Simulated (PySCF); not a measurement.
Data sheet of C2H9BFN, the Lewis adduct B(F)(Me)2(NH3) with a dative B–N bond (SMILES CB(C)F.N, which leaves that bond out)

```csv
quantity,value,level,conditions
dipole moment,5.00 D,"PBE/def2-TZVP, PySCF",[1]
dipole moment,5.16 D,"ωB97X/def2-TZVP, PySCF",[1]
highest occupied level,-5.97 eV,"PBE/def2-TZVP, PySCF",[1]
highest occupied level,-9.88 eV,"ωB97X/def2-TZVP, PySCF",[1]
mean static polarisability,54.2 bohr³,"PBE/def2-TZVP, PySCF",[1]
mean static polarisability,51.0 bohr³,"ωB97X/def2-TZVP, PySCF",[1]
orbital gap,5.16 eV,"PBE/def2-TZVP, PySCF",[1]
orbital gap,11.95 eV,"ωB97X/def2-TZVP, PySCF",[1]
```

[1] gas phase, geometry B3LYP-D3(BJ)/def2-SVP.

Each value carries the errors of the level beside it; levels differ from row to row.
